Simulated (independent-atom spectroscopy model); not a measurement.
Calculated: angle-resolved photoelectron peak ratio of a uniform film on a substrate, with effective attenuation lengths from TPP-2M inelastic mean free paths (nominal band gaps) corrected for elastic scattering by the single-scattering albedo, Dirac-Hartree-Slater cross sections, magic-angle geometry in the dipole approximation. Angles are from the surface normal. Film Pd (10.63 g/cm³) on Si (2.33 g/cm³), photon energy 1486.7 eV, peaks Pd 3d5/2 (film) and Si 2s (substrate).

Attenuation lengths: 1.28 nm for the film peak in the film, 1.46 nm for the substrate peak in the film and 2.75 nm in the substrate.

Question: The model is R = R∞·[1 − exp(−d/(L_f cos θ))]/exp(−d/(L_s cos θ)), with L_f and L_s the lengths of the film and substrate peaks in the film, and R∞ = 5.511 the ratio of the two bulk signals. How thick is the film?

```
emission angle (°)  film/substrate ratio
                 0                  49.1
                10                  51.1
                20                  57.6
                30                  71.7
                40                   103
                45                   133
                50                   184
                55                   284
```

Answer: d = 3.3 nm. At normal emission 1 − exp(−d/L_f) = 0.924 and exp(−d/L_s) = 0.104, which gives R ≈ 49.1.
